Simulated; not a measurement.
## CdCo3N: strain energy, fitted

CdCo3N, Pm-3m, a = 3.784 Å. The structure is a COD entry; whether it is the stable form wasn't checked. The program: PBEsol, PAW, 420 eV, Γ-centred 10×10×10 mesh on 5 atoms, Gaussian smearing 0.10 eV; collinear spin, largest moment 1.0 μB. Series: equal strain along all axes, cell held, atoms fixed by symmetry; x is the strain in per cent. y is the free energy over the unstrained cell, V0 = 10.835 Å³/atom.

| x (%) | y (meV/atom) |
| --- | --- |
| -4.5 | ? |
| -3.0 | 65.65 |
| -1.5 | 15.83 |
| 0.0 | 0.00 |
| 1.5 | 14.24 |
| 3.0 | 53.78 |
| 4.5 | 114.51 |

Task: Fit y = c2 x² + c3 x³ to the other rows, turn c2 into a modulus, and predict the missing energy.

Result: Least squares on the rows shown. y = 6.6397 x² − 0.21905 x³. In eV per unit strain² c2 is 66.40; the stiffness is B for this strain (E = 9/2 B V0 ε², shape held): 2 × 66.40 × 160.2 / (9 × 10.835) = 218 GPa. At x = -4.5 the fit asked for gives 154.41 meV/atom. The run gave 154.07 meV/atom, so the fit is 0.34 meV/atom too high, 0.22 % of the span of the series, against an rms of 0.08 meV/atom on the fitted rows. The row lies outside the fitted range. With a term in x⁴ added, a fit to the same known rows predicts 154.46 meV/atom, no real gain. The records add, with no proof that it causes the miss: the moment goes from 2.07 to 1.25 μB between the run one row down and this one.

Moments started parallel, and an antiferromagnetic order may lie lower.

Time and hardware: 7 of the runs behind this (PBEsol single point; inputs of 5 atoms) needed 29 to 39 s of wall time each (median 33 s), on one thread of Arm Neoverse V1. Launch command: `dft run input.yaml --threads 1 --pin off --max-ram 2560MiB --backend cpu --events-out ev --progress --plain --runs-dir out`. The hosts were shared, and the program was a development build.
